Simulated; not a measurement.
Input file for the program:

Input:
```yaml
crystal:
  lattice:
    - [-1.8848084078, 1.8848084078, 4.4299944695]
    - [1.8848084078, -1.8848084078, 4.4299944695]
    - [1.8848084078, 1.8848084078, -4.4299944695]
  atoms:
    - { symbol: Li, position: [0.25, 0.75, 0.5] }
    - { symbol: Mg, position: [0.75, 0.25, 0.5] }
    - { symbol: B, position: [0.5, 0.5, 0.0] }
    - { symbol: N, position: [0.6508488753, 0.6508488753, 0.0] }
    - { symbol: N, position: [0.3491511247, 0.3491511247, 0.0] }
kpoints:
  mp_grid: { grid: [10, 10, 10] }
hamiltonian:
  xc: r2scan
  pseudopotentials: { kind: paw }
scf:
  occupations: { method: gaussian, width: 0.01 }
relax:
  f_tol: 0.01
  max_steps: 60
  cell: { stress_tol: 0.015 }
output: { eigenvalues: true }
```

Output (shortened):

```
Pseudopotential: Li, paw, valence charge 3
Pseudopotential: Mg, paw, valence charge 10
Pseudopotential: B, paw, valence charge 3
Pseudopotential: N, paw, valence charge 5
Functional definition: r2SCAN
Crystal: 5 atoms, lattice volume = 62.950 Å³
Basis set: ecut = 500 eV, 1629 PW (Γ), exchange–correlation on 160×160×160 points (64 copies of the dense FFT grid, shifted against one another)
Bands: 18, of which v1, the nominal top of the filled ones, is band 13 counted from 1 (12 counted from 0)
Symmetry: 8 space group operations
Space group: I-4m2 (ITA 119), of the structure as read, at distance tolerance 4.0e-5 Å
k-points: 102 of 1000 (time reversal used)
SCF iter   1: F=—  HF=-3063.006406 eV  |F-HF|=—  |Δ(HF+E_count)|=         —  Δρ=6.99e-3  dr2=2.43e-2  dr2_τ=4.25e-1  ethr=1.77e-3  ⟨swp⟩=6.5  Hψ=9934  notcnv=0
preconditioner: auto → none
SCF iter   2: F=—  HF=-3063.098166 eV  |F-HF|=—  |Δ(HF+E_count)|=   9.18e-2  Δρ=3.59e-3  dr2=3.66e-3  dr2_τ=4.63e-4  ethr=9.35e-5  ⟨swp⟩=3.0  Hψ=4674  notcnv=0  defer=102
SCF iter   3: F=—  HF=-3063.097520 eV  |F-HF|=—  |Δ(HF+E_count)|=   6.46e-4  Δρ=1.52e-3  dr2=9.03e-4  dr2_τ=9.75e-5  ethr=1.41e-5  ⟨swp⟩=2.4  Hψ=2824  notcnv=0  defer=102
SCF iter   4: F=—  HF=-3063.097457 eV  |F-HF|=—  |Δ(HF+E_count)|=   6.30e-5  Δρ=5.55e-4  dr2=1.61e-4  dr2_τ=2.69e-5  ethr=3.47e-6  ⟨swp⟩=2.0  Hψ=2958  notcnv=0  defer=102
SCF iter   5: F=—  HF=-3063.097417 eV  |F-HF|=—  |Δ(HF+E_count)|=   4.01e-5  Δρ=4.89e-5  dr2=6.83e-7  dr2_τ=2.74e-7  ethr=6.21e-7  ⟨swp⟩=2.0  Hψ=2550  notcnv=0  defer=102
SCF iter   6: F=—  HF=-3063.097416 eV  |F-HF|=—  |Δ(HF+E_count)|=   5.59e-7  Δρ=1.87e-5  dr2=8.49e-8  dr2_τ=7.63e-9  ethr=3.85e-10  ⟨swp⟩=10.3  Hψ=9742  notcnv=0
SCF iter   7: F=-3063.097416 eV  HF=-3063.097416 eV  |F-HF|=6.37e-11  |Δ(HF+E_count)|=   1.65e-7  Δρ=2.72e-6  dr2=1.69e-9  dr2_τ=1.53e-10  ethr=3.26e-10  ⟨swp⟩=3.6  Hψ=7490  notcnv=0
SCF 1 converged in 7 iterations: F = -3063.097416 eV  dr2 = 1.69e-9
relax step   1: F+E_penalty+E_count = -3063.09741626 eV  Δ(F+E_penalty+E_count) = +0.000e0 eV  max|allowed force component| = 6.778e-4 eV/Å  Δτ_max = 0.0000 Å  P = +0.002 GPa  Ω = 62.950 Å³  (7 SCF iters, dr2 threshold 1.00e-7 eV, accepted)
Crystal: 5 atoms, lattice volume = 62.950 Å³
iter 1 solved again at ethr=1.93e-8 eV; its pass at ethr=3.10e-3 eV (dr2=5.01e-6 eV) is discarded
SCF iter   1: F=—  HF=-3063.097417 eV  |F-HF|=—  |Δ(HF+E_count)|=         —  Δρ=2.76e-6  dr2=1.78e-9  dr2_τ=1.55e-10  ethr=1.93e-8  ⟨swp⟩=4.4  Hψ=16180  notcnv=0
preconditioner: auto → none
SCF iter   2: F=—  HF=-3063.097416 eV  |F-HF|=—  |Δ(HF+E_count)|=   1.14e-6  Δρ=1.10e-6  dr2=3.22e-10  dr2_τ=5.87e-11  ethr=6.86e-12  ⟨swp⟩=2.4  Hψ=3320  notcnv=0
SCF iter   3: F=—  HF=-3063.097416 eV  |F-HF|=—  |Δ(HF+E_count)|=  3.26e-10  Δρ=5.54e-7  dr2=1.08e-10  dr2_τ=1.98e-11  ethr=1.24e-12  ⟨swp⟩=2.0  Hψ=2940  notcnv=0
SCF iter   4: F=—  HF=-3063.097416 eV  |F-HF|=—  |Δ(HF+E_count)|=  2.14e-11  Δρ=1.32e-7  dr2=6.04e-12  dr2_τ=7.35e-13  ethr=1.00e-12  ⟨swp⟩=2.4  Hψ=2491  notcnv=0
SCF iter   5: F=-3063.097416 eV  HF=-3063.097416 eV  |F-HF|=1.36e-12  |Δ(HF+E_count)|=  8.64e-12  Δρ=3.28e-8  dr2=5.58e-13  dr2_τ=4.65e-14  ethr=1.00e-12  ⟨swp⟩=5.2  Hψ=7043  notcnv=0
SCF 2 converged in 5 iterations: F = -3063.097416 eV  dr2 = 5.58e-13
relax step   2: F+E_penalty+E_count = -3063.09741626 eV  Δ(F+E_penalty+E_count) = -5.693e-10 eV  max|allowed force component| = 7.154e-4 eV/Å  Δτ_max = 0.0000 Å  P = +0.002 GPa  Ω = 62.950 Å³  stress off target by 7.46e-3 GPa  SCF on the basis re-selected at …
basis re-selected at this cell: Δ(F+E_penalty+E_count) = -5.693e-10 eV, ΔP = +0.000 GPa vs the last step
the relaxation is at rest under the 8 symmetry operations that the run kept from its start: a minimum is not shown …
SCF converged after 5 iterations
Stability not checked: this state was not tested for a lower state beside it, because too few of the mixer's solves of this state at the end of the SCF gave a …
Free energy (F): -3063.097416 eV
Harris-Foulkes:  -3063.097416 eV  (|F-HF|=1.36e-12)
Internal energy: -3063.097416 eV  (E = F + TS)
E sigma→0 (E₀):  -3063.097416 eV
Fermi energy:    4.526160 eV
--- Per-component energies (eV) ---
  E_band       = -500.576998
  E_kinetic    = 411.728441
  E_local      = -2612.482757  (includes V_loc(G=0)·N_el)
  E_nonlocal   = 165.615033
  E_hartree    = 943.223950
  E_xc         = -189.465456
  E_vxc        = -267.416820  (∫ρ·V_xc dr)
  E_paw        = -655.934224  (= ΣΔE_a)
  E_vpaw       = -100.723170  (= ΣTr[D̂ρ^β])
  E_aug_tail   = -0.000074  (compensation charges beyond the density's cutoff)
  E_vtau       = 16.254446  (kinetic-family band-sum trace: ∫τ·v_τ [+ j·A + Jᵃ·Aᵃ] dr)
  E_ewald      = -1125.678549
  E_core_change = -0.103779  (= ΣΔE_core)
  E_smearing   =  0.000000  (= −TS)
  E_closure    =  0.000000  (closes the sum)
  Σ components = -3063.097416   (vs F -3063.097416, Δ=0.00e0)
  [band-id]    e_kinetic+e_local+e_nonlocal+2·e_hartree+e_vxc+e_vpaw+e_augmentation_tail+e_vtau = -500.577001   (vs E_band -500.576998, Δ=-3.04e-6)
--- Forces (eV/Å), atoms counted from 1 ---
  atom   1  Li     0.00000000     0.00000000     0.00000000
  atom   2  Mg     0.00000000     0.00000000     0.00000000
  atom   3  B      0.00000000     0.00000000     0.00000000
  atom   4  N      0.00000000     0.00000000     0.00071542
  atom   5  N      0.00000000     0.00000000    -0.00071542
  max |Σ_I F_I| component: 2.43e-17 eV/Å
--- Stress (GPa, compression-positive) ---
       -0.000674       0.000000       0.000000
        0.000000      -0.000674       0.000000
        0.000000       0.000000       0.007458
  P = ⅓ Tr σ = 0.0020 GPa (0.020 kbar)
--- Band table (eV; the first three rows and the last of 102) ---
  k-point 0: bands = ["-73.0301", "-41.7216", "-38.1955", "-38.1134", "-38.1134", "-12.2721", "-11.1909", "-1.9698", "0.3735", "0.8412", "0.8412", "1.6625", "1.6625", "6.0123", "9.6770", "11.7321", "11.7321", "12.2145"]
  k-point 1: bands = ["-73.0301", "-41.7215", "-38.1954", "-38.1138", "-38.1137", "-12.2295", "-11.1999", "-1.9363", "0.1900", "0.6033", "0.7540", "1.6000", "1.8461", "6.4828", "9.9844", "11.2307", "11.3608", "12.9815"]
  k-point 2: bands = ["-73.0300", "-41.7211", "-38.1953", "-38.1149", "-38.1146", "-12.1163", "-11.2244", "-1.8451", "-0.1020", "0.1167", "0.5170", "1.4436", "2.1561", "7.4998", "10.6275", "10.7366", "11.0530", "13.5655"]
  k-point 101: bands = ["-73.0301", "-41.7216", "-38.1956", "-38.1134", "-38.1134", "-11.8385", "-11.6888", "-1.0917", "-0.8499", "0.0253", "0.0253", "3.0400", "3.0400", "6.9393", "10.2017", "10.4041", "10.4041", "12.4049"]
--- Relaxed structure (1 steps of the walk, 1 accepted, 1 SCFs on fresh bases) ---
  F+E_penalty+E_count = -3063.09741626 eV   max|allowed force component| = 7.154e-4 eV/Å   (the final SCF, on the basis selected at the relaxed cell)
  cell:  # Å, volume = 62.9503 Å³
    - [-1.8848084078, 1.8848084078, 4.4299944695]
    - [1.8848084078, -1.8848084078, 4.4299944695]
    - [1.8848084078, 1.8848084078, -4.4299944695]
  atoms:
    - { symbol: Li, position: [0.24999999999999997, 0.75, 0.49999999999999994] }
    - { symbol: Mg, position: [0.75, 0.24999999999999997, 0.49999999999999994] }
    - { symbol: B, position: [0.5, 0.5, 0.0] }
    - { symbol: N, position: [0.6508488753000001, 0.6508488753000001, 0.0] }
    - { symbol: N, position: [0.34915112470000004, 0.34915112470000004, 0.0] }
```

Cost: about 60 core-seconds (a rough figure) on shared cores.

The first step of the workflow began from a Materials Project structure, measured or hypothetical; the Crystallography Open Database copy checked does not list it. With Li and Mg taken as one species the cell has the higher symmetry I4/mmm, so it may be an ordered model of a mixed-site phase. Whether it is the stable phase at ambient conditions was not checked. The cell was relaxed with r²SCAN under the symmetry of its start; whether a distortion lowers the energy is not shown.

Potentials: the later of the program's two PAW sets.

The program is a plane-wave DFT code.
